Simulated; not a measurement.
Problem. Al2Au (fluorite or antifluorite type, space group No. 225) is relaxed with r²SCAN (plane waves, PAW). What lattice parameters of the conventional cell result?

Solution. a = 6.010 Å.

Space group Fm-3m (fluorite or antifluorite type). Symmetry was held in the r²SCAN relaxation. Spin–orbit coupling is left out wherever it is not named.

Potentials: the later of the program's two PAW sets.
